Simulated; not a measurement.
Input file for the program:

Input:
```yaml
crystal:
  lattice:
    - [3.2815247324, 0.0, 0.0]
    - [0.0, 3.2815247324, 0.0]
    - [0.0, 0.0, 6.9439191387]
  atoms:
    - { symbol: Nb, position: [0.0, 0.5, 0.701811064] }
    - { symbol: Nb, position: [0.5, 0.0, 0.298188936] }
    - { symbol: Si, position: [0.0, 0.0, 0.0] }
    - { symbol: Si, position: [0.5, 0.5, 0.0] }
    - { symbol: O, position: [0.5, 0.0, 0.6080957863] }
    - { symbol: O, position: [0.0, 0.5, 0.3919042137] }
kpoints:
  mp_grid: { grid: [12, 12, 6] }
basis: { xc_grid: 2 }
hamiltonian:
  xc: pbe
  pseudopotentials: { kind: paw }
scf:
  occupations: { method: gaussian, width: 0.05 }
relax:
  f_tol: 0.01
  max_steps: 60
  cell: { stress_tol: 0.015 }
output: { eigenvalues: true }
```

Output (shortened):

```
Pseudopotential: Nb, paw, valence charge 13
Pseudopotential: Si, paw, valence charge 4
Pseudopotential: O, paw, valence charge 6
Functional definition: PBE
Crystal: 6 atoms, lattice volume = 74.775 Å³
Basis set: ecut = 420 eV, 1463 PW (Γ), exchange–correlation on 48×48×96 points (8 copies of the dense FFT grid, shifted against one another)
Bands: 29, of which v1, the nominal top of the filled ones, is band 23 counted from 1 (22 counted from 0)
Symmetry: 16 space group operations
Space group: P4/nmm (ITA 129), of the structure as read, at distance tolerance 4.2e-5 Å
k-points: 112 of 864
SCF 1 converged in 8 iterations: F = -11512.628529 eV  dr2 = 4.76e-9
relax step   1: F+E_penalty+E_count = -11512.62852881 eV  Δ(F+E_penalty+E_count) = +0.000e0 eV  max|allowed force component| = 5.254e-2 eV/Å  Δτ_max = 0.0000 Å  P = +0.027 GPa  Ω = 74.775 Å³  (8 SCF iters, dr2 threshold 1.00e-7 eV, accepted)
Crystal: 6 atoms, lattice volume = 74.704 Å³
SCF 2 converged in 6 iterations: F = -11512.628502 eV  dr2 = 1.11e-8
relax step   2: F+E_penalty+E_count = -11512.62850228 eV  Δ(F+E_penalty+E_count) = +2.654e-5 eV  max|allowed force component| = 7.651e-2 eV/Å  Δτ_max = 0.0102 Å  P = +0.058 GPa  Ω = 74.704 Å³  energy of the carried Pulay correction = +1.498e-4 eV  (6 SCF …
Crystal: 6 atoms, lattice volume = 74.752 Å³
SCF 3 converged in 9 iterations: F = -11512.628917 eV  dr2 = 4.98e-13
relax step   3: F+E_penalty+E_count = -11512.62891690 eV  Δ(F+E_penalty+E_count) = -3.881e-4 eV  max|allowed force component| = 9.140e-3 eV/Å  Δτ_max = 0.0049 Å  P = +0.007 GPa  Ω = 74.752 Å³  energy of the carried Pulay correction = +4.921e-5 eV  (9 SCF iters, accepted)
Crystal: 6 atoms, lattice volume = 74.740 Å³
SCF 4 converged in 6 iterations: F = -11512.628950 eV  dr2 = 1.40e-10
relax step   4: F+E_penalty+E_count = -11512.62895012 eV  Δ(F+E_penalty+E_count) = -3.322e-5 eV  max|allowed force component| = 1.077e-3 eV/Å  Δτ_max = 0.0006 Å  P = +0.018 GPa  Ω = 74.740 Å³  energy of the carried Pulay correction = +7.314e-5 eV  (6 SCF …
Crystal: 6 atoms, lattice volume = 74.749 Å³
SCF 5 converged in 6 iterations: F = -11512.628932 eV  dr2 = 3.15e-11
relax step   5: F+E_penalty+E_count = -11512.62893237 eV  Δ(F+E_penalty+E_count) = +1.775e-5 eV  max|allowed force component| = 2.923e-4 eV/Å  Δτ_max = 0.0001 Å  P = -0.003 GPa  Ω = 74.749 Å³  energy of the carried Pulay correction = +5.487e-5 eV  (6 SCF …
Crystal: 6 atoms, lattice volume = 74.749 Å³
SCF 6 converged in 6 iterations: F = -11512.628894 eV  dr2 = 4.50e-12
relax step   6: F+E_penalty+E_count = -11512.62889411 eV  Δ(F+E_penalty+E_count) = +3.826e-5 eV  max|allowed force component| = 2.826e-4 eV/Å  Δτ_max = 0.0000 Å  P = -0.004 GPa  Ω = 74.749 Å³  stress off target by 8.23e-3 GPa  SCF on the basis re-selected at …
SCF converged after 6 iterations
Free energy (F): -11512.628894 eV
Harris-Foulkes:  -11512.628894 eV  (|F-HF|=0.00e0)
Internal energy: -11512.624300 eV  (E = F + TS)
E sigma→0 (E₀):  -11512.626597 eV
Entropy (-TS):   -0.004594 eV (-0.766 meV/atom)
Fermi energy:    15.309186 eV
--- Per-component energies (eV) ---
  E_band       = -119.806468
  E_kinetic    = 1223.172337
  E_local      = -2520.945917  (includes V_loc(G=0)·N_el)
  E_nonlocal   = 386.994669
  E_hartree    = 895.870844
  E_xc         = -611.961920
  E_vxc        = -711.751078  (∫ρ·V_xc dr)
  E_paw        = -7487.254378  (= ΣΔE_a)
  E_vpaw       = -289.023011  (= ΣTr[D̂ρ^β])
  E_aug_tail   = 0.004823  (compensation charges beyond the density's cutoff)
  E_ewald      = -3398.504758
  E_smearing   = -0.004594  (= −TS)
  E_closure    = 0.000000  (closes the sum)
  Σ components = -11512.628894   (vs F -11512.628894, Δ=0.00e0)
--- Forces (eV/Å), atoms counted from 1 ---
  atom   1  Nb     0.00000000     0.00000000    -0.00028256
  atom   2  Nb     0.00000000     0.00000000     0.00028256
  atom   3  Si     0.00000000     0.00000000     0.00000000
  atom   4  Si     0.00000000     0.00000000     0.00000000
  atom   5  O      0.00000000     0.00000000    -0.00011601
  atom   6  O      0.00000000     0.00000000     0.00011601
  max |Σ_I F_I| component: 2.08e-17 eV/Å
--- Stress (GPa, compression-positive) ---
       -0.008230       0.000000       0.000000
        0.000000      -0.008230       0.000000
        0.000000       0.000000       0.003980
  P = ⅓ Tr σ = -0.0042 GPa (-0.042 kbar)
--- Band table (eV; the first three rows and the last of 112) ---
  k-point 0: bands = ["-40.8265", "-40.8135", "-17.0257", "-16.8431", "-16.7908", "-16.7908", "-16.7601", "-16.7601", "-4.8098", "-4.0664", "1.9141", "8.3434", "8.5111", "9.6279", "9.6279", "11.3693", "11.3693", "11.4866", "12.1128", "12.1128", "12.3303", …
  k-point 1: bands = ["-40.8265", "-40.8135", "-17.0220", "-16.8470", "-16.7906", "-16.7906", "-16.7603", "-16.7603", "-4.8034", "-4.0671", "1.8741", "8.2487", "8.8243", "9.6338", "9.6338", "11.3636", "11.3636", "11.5323", "12.0984", "12.0984", "12.2590", …
  k-point 2: bands = ["-40.8263", "-40.8137", "-17.0143", "-16.8553", "-16.7902", "-16.7902", "-16.7607", "-16.7607", "-4.7904", "-4.0684", "1.7964", "8.1752", "9.5150", "9.6452", "9.6452", "11.3520", "11.3520", "11.4972", "11.6627", "12.0710", "12.0710", …
  k-point 111: bands = ["-40.7786", "-40.7786", "-17.0369", "-17.0369", "-16.9919", "-16.9919", "-16.8624", "-16.8624", "-4.2267", "-4.2267", "7.4639", "7.4639", "7.5429", "7.5429", "8.0692", "8.0692", "10.4465", "10.4465", "10.8544", "10.8544", "12.2110", …
--- Relaxed structure (5 steps of the walk, 4 accepted, 1 SCFs on fresh bases) ---
  F+E_penalty+E_count = -11512.62889411 eV   max|allowed force component| = 2.826e-4 eV/Å   (the final SCF, on the basis selected at the relaxed cell)
  cell:  # Å, volume = 74.7490 Å³
    - [3.2819311937605713, 0.0, 0.0]
    - [0.0, 3.2819311937605713, 0.0]
    - [0.0, 0.0, 6.9397920020513695]
  atoms:
    - { symbol: Nb, position: [0.0, 0.5, 0.7015560506768908] }
    - { symbol: Nb, position: [0.5, 0.0, 0.29844394932310936] }
    - { symbol: Si, position: [0.0, 0.0, 0.0] }
    - { symbol: Si, position: [0.5, 0.5, 0.0] }
    - { symbol: O, position: [0.5, 0.0, 0.6088735321555802] }
    - { symbol: O, position: [0.0, 0.5, 0.39112646784441985] }
```

Cost: roughly 70 core-seconds on shared cores.

The start of the workflow was typed in or built on a structure type; neither database checked (COD, Materials Project) lists it. Whether it is the stable phase at ambient conditions was not checked. The PBE relaxation kept the symmetry of its start; whether a distortion lowers the energy is not shown. The run is not spin-polarised. Spin–orbit coupling is left out wherever it is not named.

Potentials: the later of the program's two PAW sets.

The program is a plane-wave DFT code.
